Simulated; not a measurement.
This cell of hypothetical C (space group Pm-3n) is off equilibrium:

```
C
1.0
    7.75351     0.00000     0.00000
    3.87676     3.87676     0.00000
    0.00000     0.00000     3.87676
C
16
Cartesian
  0.96919   0.06599   1.93838
  4.84595  -0.06599   1.93838
  2.90757  -0.06599   1.93838
  6.78432   0.06599   1.93838
  7.75351   1.93838   0.63919
  3.87676   1.93838   1.29919
  7.75351   1.93838   3.23757
  3.87676   1.93838   2.57757
  2.00437   0.96919   0.00000
  5.74915   0.96919   0.00000
  9.75788   2.90757   0.00000
  5.74915   2.90757   0.00000
  0.00000  -0.09451   0.00000
  3.87676   0.09451   0.00000
  1.84387   1.93838   1.93838
  5.90964   1.93838   1.93838
```

Calculation: PBE (plane waves to 420 eV, PAW, scalar-relativistic). k mesh 12×12×12 (Γ-centred), Fermi-Dirac smearing 0.05 eV. Stress and pressure are positive under compression. With partly filled bands, energies and forces of such displacements shift with the k mesh and the smearing. C was placed on the given prototype; in this space group it isn't among the measured cells at hand, so it is a hypothetical phase, unless it forms under other conditions; the measured ambient cells at hand have space group No. 194 or 225 or 227. C was relaxed with its symmetry unable to fall.

Task: What forces act on the atoms (eV/Å, Cartesian)?

Result: 
| atom | Fx | Fy | Fz |
|---|---|---|---|
| C1 | 0.157 | 1.573 | 0.000 |
| C2 | 0.157 | -1.573 | 0.000 |
| C3 | -0.157 | -1.573 | 0.000 |
| C4 | -0.157 | 1.573 | 0.000 |
| C5 | 0.000 | 0.000 | 2.687 |
| C6 | 0.000 | 0.000 | -2.687 |
| C7 | 0.000 | 0.000 | -2.687 |
| C8 | 0.000 | 0.000 | 2.687 |
| C9 | 1.573 | -0.157 | 0.000 |
| C10 | -1.573 | -0.157 | 0.000 |
| C11 | 1.573 | 0.157 | 0.000 |
| C12 | -1.573 | 0.157 | 0.000 |
| C13 | 0.000 | -1.861 | 0.000 |
| C14 | 0.000 | 1.861 | 0.000 |
| C15 | -1.861 | 0.000 | 0.000 |
| C16 | 1.861 | 0.000 | 0.000 |

Task: Give the stress tensor in GPa and the pressure.

Result: 
```
    0.6      0.0      0.0
    0.0      0.6      0.0
    0.0      0.0     25.1
```
The pressure, a third of the trace, is 8.8 GPa.

(For displaced atoms, the force is minus the slope of the energy, and its curvature is a force constant, which sets phonon frequencies.)
